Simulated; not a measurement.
Input file for the program:

Input:
```yaml
crystal:
  lattice:
    - [6.9627025235, 1.7225151837, 0.0]
    - [-6.9627025235, 1.7225151837, 0.0]
    - [-2.356868634, 0.0, 8.383696605]
  atoms:
    - { symbol: Ge, position: [0.0881777523, 0.9118222477, 0.3132465745] }
    - { symbol: Ge, position: [0.9118222477, 0.0881777523, 0.6867534255] }
    - { symbol: Pd, position: [0.3850607022, 0.6149392978, 0.033265998] }
    - { symbol: Pd, position: [0.6149392978, 0.3850607022, 0.966734002] }
    - { symbol: S, position: [0.6317068521, 0.3682931479, 0.4793120908] }
    - { symbol: S, position: [0.3682931479, 0.6317068521, 0.5206879092] }
    - { symbol: S, position: [0.1809160422, 0.8190839578, 0.1401156857] }
    - { symbol: S, position: [0.8190839578, 0.1809160422, 0.8598843143] }
    - { symbol: S, position: [0.9225484802, 0.0774515198, 0.2144081587] }
    - { symbol: S, position: [0.0774515198, 0.9225484802, 0.7855918413] }
kpoints:
  mp_grid: { grid: [8, 8, 4] }
basis: { xc_grid: 2 }
hamiltonian:
  xc: lda
  pseudopotentials: { kind: paw }
scf:
  occupations: { method: gaussian, width: 0.01 }
relax:
  f_tol: 0.002
  max_steps: 60
  cell: { stress_tol: 0.008 }
output: { eigenvalues: true }
```

Output (shortened):

```
basis.fft_grid_basis auto: the FFT boxes are laid along the combinations [[1, 1, 0], [0, 1, 0], [0, 0, 1]] of the cell's own vectors, 3.445, 7.173 and 8.709 Å …
Pseudopotential: Ge, paw, valence charge 14
Pseudopotential: Pd, paw, valence charge 18
Pseudopotential: S, paw, valence charge 6
Functional definition: SPW92
Crystal: 10 atoms, lattice volume = 201.097 Å³
Basis set: ecut = 420 eV, 3937 PW (Γ), FFT grids on a1+a2, a2, a3, exchange–correlation on 48×96×120 points (8 copies of the dense FFT grid, shifted against one another)
Bands: 60, of which v1, the nominal top of the filled ones, is band 50 counted from 1 (49 counted from 0)
Symmetry: 4 space group operations
Space group: C2/m (ITA 12), of the structure as read, at distance tolerance 5.9e-5 Å
k-points: 78 of 256
SCF iter   1: F=—  HF=-27341.447090 eV  |F-HF|=—  |Δ(HF+E_count)|=         —  Δρ=7.58e-3  dr2=9.67e-2  ethr=1.77e-3  ⟨swp⟩=6.3  Hψ=18207  notcnv=0
preconditioner: auto → Resta (q_TF=auto, 2.428 Å⁻¹)
SCF iter   2: F=—  HF=-27341.424197 eV  |F-HF|=—  |Δ(HF+E_count)|=   2.29e-2  Δρ=3.73e-3  dr2=2.31e-2  ethr=9.67e-5  ⟨swp⟩=2.7  Hψ=8338  notcnv=0  defer=395
SCF iter   3: F=—  HF=-27341.419321 eV  |F-HF|=—  |Δ(HF+E_count)|=   4.88e-3  Δρ=2.05e-3  dr2=1.02e-2  ethr=2.31e-5  ⟨swp⟩=2.3  Hψ=6839  notcnv=0  defer=395
SCF iter   4: F=—  HF=-27341.417582 eV  |F-HF|=—  |Δ(HF+E_count)|=   1.74e-3  Δρ=4.43e-4  dr2=3.81e-4  ethr=1.02e-5  ⟨swp⟩=2.0  Hψ=6222  notcnv=0  defer=395
SCF iter   5: F=—  HF=-27341.417552 eV  |F-HF|=—  |Δ(HF+E_count)|=   3.03e-5  Δρ=9.13e-5  dr2=2.34e-5  ethr=3.81e-7  ⟨swp⟩=2.8  Hψ=7407  notcnv=0  defer=395
SCF iter   6: F=—  HF=-27341.417622 eV  |F-HF|=—  |Δ(HF+E_count)|=   7.04e-5  Δρ=3.66e-5  dr2=3.75e-6  ethr=2.34e-8  ⟨swp⟩=2.0  Hψ=7554  notcnv=0  defer=395
SCF iter   7: F=—  HF=-27341.417622 eV  |F-HF|=—  |Δ(HF+E_count)|=   4.75e-7  Δρ=1.31e-5  dr2=4.43e-7  ethr=3.75e-9  ⟨swp⟩=2.0  Hψ=7522  notcnv=0  defer=395
SCF iter   8: F=-27341.417622 eV  HF=-27341.417622 eV  |F-HF|=7.03e-9  |Δ(HF+E_count)|=   1.27e-8  Δρ=4.34e-6  dr2=5.85e-8  ethr=1.00e-10  ⟨swp⟩=9.8  Hψ=19315  notcnv=0
SCF 1 converged in 8 iterations: F = -27341.417622 eV  dr2 = 5.85e-8
relax step   1: F+E_penalty+E_count = -27341.41762191 eV  Δ(F+E_penalty+E_count) = +0.000e0 eV  max|allowed force component| = 5.774e-3 eV/Å  Δτ_max = 0.0000 Å  P = -0.007 GPa  Ω = 201.097 Å³  (8 SCF iters, dr2 threshold 1.00e-7 eV, accepted)
Crystal: 10 atoms, lattice volume = 201.151 Å³
iter 1 solved again at ethr=2.60e-8 eV; its pass at ethr=3.10e-3 eV (dr2=2.60e-5 eV) is discarded
SCF iter   1: F=—  HF=-27341.417563 eV  |F-HF|=—  |Δ(HF+E_count)|=         —  Δρ=1.64e-4  dr2=2.64e-5  ethr=2.60e-8  ⟨swp⟩=2.1  Hψ=18584  notcnv=0
preconditioner: auto → Resta (q_TF=auto, 2.428 Å⁻¹)
SCF iter   2: F=—  HF=-27341.417562 eV  |F-HF|=—  |Δ(HF+E_count)|=   1.13e-6  Δρ=7.96e-5  dr2=4.73e-6  ethr=2.60e-8  ⟨swp⟩=2.1  Hψ=6334  notcnv=0
SCF iter   3: F=—  HF=-27341.417624 eV  |F-HF|=—  |Δ(HF+E_count)|=   6.25e-5  Δρ=3.21e-5  dr2=1.84e-6  ethr=4.73e-9  ⟨swp⟩=2.0  Hψ=8424  notcnv=0
SCF iter   4: F=—  HF=-27341.417624 eV  |F-HF|=—  |Δ(HF+E_count)|=   2.69e-7  Δρ=9.11e-6  dr2=1.11e-7  ethr=1.84e-9  ⟨swp⟩=2.0  Hψ=6342  notcnv=0
SCF iter   5: F=—  HF=-27341.417624 eV  |F-HF|=—  |Δ(HF+E_count)|=   4.03e-9  Δρ=1.60e-6  dr2=9.81e-9  ethr=1.11e-10  ⟨swp⟩=2.5  Hψ=8087  notcnv=0
SCF iter   6: F=-27341.417624 eV  HF=-27341.417624 eV  |F-HF|=1.00e-9  |Δ(HF+E_count)|=  3.75e-10  Δρ=6.67e-7  dr2=1.64e-9  ethr=2.08e-12  ⟨swp⟩=4.5  Hψ=15860  notcnv=0
SCF 2 converged in 6 iterations: F = -27341.417624 eV  dr2 = 1.64e-9
relax step   2: F+E_penalty+E_count = -27341.41762385 eV  Δ(F+E_penalty+E_count) = -1.938e-6 eV  max|allowed force component| = 3.414e-3 eV/Å  Δτ_max = 0.0010 Å  P = -0.001 GPa  Ω = 201.151 Å³  energy of the carried Pulay correction = -9.114e-6 eV  (6 SCF …
Crystal: 10 atoms, lattice volume = 201.134 Å³
iter 1 solved again at ethr=2.70e-9 eV; its pass at ethr=3.10e-3 eV (dr2=2.70e-6 eV) is discarded
SCF iter   1: F=—  HF=-27341.417629 eV  |F-HF|=—  |Δ(HF+E_count)|=         —  Δρ=5.47e-5  dr2=2.74e-6  ethr=2.70e-9  ⟨swp⟩=2.0  Hψ=18580  notcnv=0
preconditioner: auto → Resta (q_TF=auto, 2.428 Å⁻¹)
SCF iter   2: F=—  HF=-27341.417629 eV  |F-HF|=—  |Δ(HF+E_count)|=   5.50e-7  Δρ=2.78e-5  dr2=6.15e-7  ethr=2.70e-9  ⟨swp⟩=2.0  Hψ=7956  notcnv=0
SCF iter   3: F=—  HF=-27341.417629 eV  |F-HF|=—  |Δ(HF+E_count)|=   9.10e-8  Δρ=9.07e-6  dr2=1.83e-7  ethr=6.15e-10  ⟨swp⟩=2.0  Hψ=7896  notcnv=0
SCF iter   4: F=—  HF=-27341.417629 eV  |F-HF|=—  |Δ(HF+E_count)|=   2.75e-8  Δρ=2.61e-6  dr2=2.20e-8  ethr=1.83e-10  ⟨swp⟩=2.0  Hψ=6436  notcnv=0
SCF iter   5: F=—  HF=-27341.417629 eV  |F-HF|=—  |Δ(HF+E_count)|=   2.15e-9  Δρ=7.15e-7  dr2=2.47e-9  ethr=2.20e-11  ⟨swp⟩=2.1  Hψ=6613  notcnv=0
SCF iter   6: F=-27341.417629 eV  HF=-27341.417629 eV  |F-HF|=8.37e-11  |Δ(HF+E_count)|=  2.18e-10  Δρ=2.48e-7  dr2=2.58e-10  ethr=1.00e-12  ⟨swp⟩=4.3  Hψ=15390  notcnv=0
SCF 3 converged in 6 iterations: F = -27341.417629 eV  dr2 = 2.58e-10
relax step   3: F+E_penalty+E_count = -27341.41762876 eV  Δ(F+E_penalty+E_count) = -4.907e-6 eV  max|allowed force component| = 1.071e-3 eV/Å  Δτ_max = 0.0006 Å  P = +0.001 GPa  Ω = 201.134 Å³  energy of the carried Pulay correction = -6.140e-6 eV  (6 SCF …
Crystal: 10 atoms, lattice volume = 201.134 Å³
iter 1 solved again at ethr=1.53e-7 eV; its pass at ethr=3.10e-3 eV (dr2=1.53e-4 eV) is discarded
SCF iter   1: F=—  HF=-27341.417562 eV  |F-HF|=—  |Δ(HF+E_count)|=         —  Δρ=5.32e-5  dr2=1.17e-7  ethr=1.53e-7  ⟨swp⟩=3.4  Hψ=30915  notcnv=0
preconditioner: auto → Resta (q_TF=auto, 2.428 Å⁻¹)
SCF iter   2: F=—  HF=-27341.417635 eV  |F-HF|=—  |Δ(HF+E_count)|=   7.28e-5  Δρ=2.69e-5  dr2=3.02e-8  ethr=1.17e-10  ⟨swp⟩=2.0  Hψ=8384  notcnv=0
SCF iter   3: F=—  HF=-27341.417636 eV  |F-HF|=—  |Δ(HF+E_count)|=   1.57e-6  Δρ=9.43e-7  dr2=2.12e-9  ethr=3.02e-11  ⟨swp⟩=1.0  Hψ=4680  notcnv=0
SCF iter   4: F=—  HF=-27341.417636 eV  |F-HF|=—  |Δ(HF+E_count)|=  2.55e-10  Δρ=1.17e-7  dr2=2.41e-11  ethr=2.12e-12  ⟨swp⟩=2.0  Hψ=6227  notcnv=0
SCF iter   5: F=—  HF=-27341.417636 eV  |F-HF|=—  |Δ(HF+E_count)|=  3.64e-12  Δρ=5.91e-8  dr2=8.68e-12  ethr=1.00e-12  ⟨swp⟩=5.0  Hψ=18724  notcnv=0
SCF iter   6: F=-27341.417636 eV  HF=-27341.417636 eV  |F-HF|=1.46e-11  |Δ(HF+E_count)|=    0.00e0  Δρ=2.41e-8  dr2=1.15e-12  ethr=1.00e-12  ⟨swp⟩=4.0  Hψ=18634  notcnv=0
SCF 4 converged in 6 iterations: F = -27341.417636 eV  dr2 = 1.15e-12
relax step   4: F+E_penalty+E_count = -27341.41763639 eV  Δ(F+E_penalty+E_count) = -7.628e-6 eV  max|allowed force component| = 1.071e-3 eV/Å  Δτ_max = 0.0000 Å  P = +0.001 GPa  Ω = 201.134 Å³  stress off target by 3.38e-3 GPa  SCF on the basis re-selected at …
basis re-selected at this cell: Δ(F+E_penalty+E_count) = -7.628e-6 eV, ΔP = +0.000 GPa vs the last step
the relaxation is at rest under the 4 symmetry operations that the run kept from its start: a minimum is not shown …
SCF converged after 6 iterations
Stability not checked: this state was not tested for a lower state beside it, because too few of the mixer's solves of this state at the end of the SCF gave a …
Free energy (F): -27341.417636 eV
Harris-Foulkes:  -27341.417636 eV  (|F-HF|=1.46e-11)
Internal energy: -27341.417636 eV  (E = F + TS)
E sigma→0 (E₀):  -27341.417636 eV
Fermi energy:    8.101356 eV
--- Per-component energies (eV) ---
  E_band       = -1008.395795
  E_kinetic    = 1895.741682
  E_local      = -13332.826859  (includes V_loc(G=0)·N_el)
  E_nonlocal   = 1470.402712
  E_hartree    = 5687.010697
  E_xc         = -1062.992574
  E_vxc        = -1079.112584  (∫ρ·V_xc dr)
  E_paw        = -14544.584679  (= ΣΔE_a)
  E_vpaw       = -1336.623014  (= ΣTr[D̂ρ^β])
  E_aug_tail   = 0.000954  (compensation charges beyond the density's cutoff)
  E_ewald      = -7460.266874
  E_core_change = 6.097305  (= ΣΔE_core)
  E_smearing   =  0.000000  (= −TS)
  E_closure    = 0.000000  (closes the sum)
  Σ components = -27341.417636   (vs F -27341.417636, Δ=0.00e0)
  [band-id]    e_kinetic+e_local+e_nonlocal+2·e_hartree+e_vxc+e_vpaw+e_augmentation_tail = -1008.395715   (vs E_band -1008.395795, Δ=8.01e-5)
--- Forces (eV/Å), atoms counted from 1 ---
  atom   1  Ge     0.00101312     0.00000000     0.00018570
  atom   2  Ge    -0.00101312     0.00000000    -0.00018570
  atom   3  Pd    -0.00011869     0.00000000     0.00043704
  atom   4  Pd     0.00011869     0.00000000    -0.00043704
  atom   5  S     -0.00107117     0.00000000    -0.00013988
  atom   6  S      0.00107117     0.00000000     0.00013988
  atom   7  S     -0.00002361     0.00000000     0.00009958
  atom   8  S      0.00002361     0.00000000    -0.00009958
  atom   9  S     -0.00018583     0.00000000    -0.00069261
  atom  10  S      0.00018583     0.00000000     0.00069261
  max |Σ_I F_I| component: 0.0 eV/Å
--- Stress (GPa, compression-positive) ---
       -0.000562       0.000000      -0.000379
        0.000000       0.003376       0.000000
       -0.000379       0.000000      -0.000999
  P = ⅓ Tr σ = 0.0006 GPa (0.006 kbar)
--- Band table (eV; the first three rows and the last of 78) ---
  k-point 0: bands = ["-76.5758", "-76.5754", "-42.6686", "-42.6682", "-42.5817", "-42.5811", "-41.8785", "-41.8691", "-17.4613", "-17.4613", "-17.4547", "-17.4547", "-17.4387", "-17.4386", "-17.4135", "-17.4133", "-17.3879", "-17.3878", "-7.2937", "-6.6460", …
  k-point 1: bands = ["-76.5758", "-76.5754", "-42.6686", "-42.6682", "-42.5817", "-42.5811", "-41.8785", "-41.8691", "-17.4613", "-17.4613", "-17.4547", "-17.4547", "-17.4388", "-17.4384", "-17.4135", "-17.4133", "-17.3879", "-17.3878", "-7.2212", "-6.7734", …
  k-point 2: bands = ["-76.5758", "-76.5754", "-42.6686", "-42.6682", "-42.5817", "-42.5811", "-41.8785", "-41.8691", "-17.4613", "-17.4612", "-17.4547", "-17.4547", "-17.4389", "-17.4383", "-17.4135", "-17.4133", "-17.3879", "-17.3878", "-7.0284", "-7.0166", …
  k-point 77: bands = ["-76.5758", "-76.5754", "-42.6688", "-42.6680", "-42.5818", "-42.5811", "-41.8774", "-41.8703", "-17.4613", "-17.4612", "-17.4548", "-17.4547", "-17.4388", "-17.4385", "-17.4135", "-17.4133", "-17.3879", "-17.3878", "-7.0353", …
--- Relaxed structure (3 steps of the walk, 3 accepted, 1 SCFs on fresh bases) ---
  F+E_penalty+E_count = -27341.41763639 eV   max|allowed force component| = 1.071e-3 eV/Å   (the final SCF, on the basis selected at the relaxed cell)
  cell:  # Å, volume = 201.1336 Å³
    - [6.9641371095207605, 1.7221191780561151, -0.0013350973517392087]
    - [-6.9641371095207605, 1.7221191780561151, 0.0013350973517392087]
    - [-2.358961812888662, 0.0, 8.385857259098147]
  atoms:
    - { symbol: Ge, position: [0.088232001557699, 0.9117679984423008, 0.31319479574866044] }
    - { symbol: Ge, position: [0.9117679984423008, 0.08823200155769904, 0.6868052042513394] }
    - { symbol: Pd, position: [0.3851312536478658, 0.6148687463521342, 0.03326990400130724] }
    - { symbol: Pd, position: [0.6148687463521342, 0.38513125364786593, 0.9667300959986929] }
    - { symbol: S, position: [0.631712010569506, 0.36828798943049423, 0.4792623157022919] }
    - { symbol: S, position: [0.3682879894304943, 0.6317120105695059, 0.5207376842977083] }
    - { symbol: S, position: [0.18091090009496036, 0.8190890999050395, 0.1401306596219724] }
    - { symbol: S, position: [0.8190890999050395, 0.18091090009496033, 0.8598693403780276] }
    - { symbol: S, position: [0.9225934703331194, 0.07740652966688075, 0.21440878058010956] }
    - { symbol: S, position: [0.07740652966688066, 0.9225934703331196, 0.7855912194198904] }
```

Cost: very roughly 2.9 core-minutes on shared cores.

The workflow started from a Materials Project entry (that database holds measured and hypothetical structures alike); the Crystallography Open Database copy checked does not list it. Its standing as an ambient phase is unchecked. The LDA relaxation kept the symmetry of its start; whether a distortion lowers the energy is not shown. No spin polarisation was allowed. A crystal of weakly bound chains computed without a dispersion correction: the cell and the soft elastic constants depend strongly on that. Scalar-relativistic: spin–orbit coupling is off unless named, which matters more the heavier the elements.

Potentials: the later of the program's two PAW sets.

The program is a plane-wave DFT code.
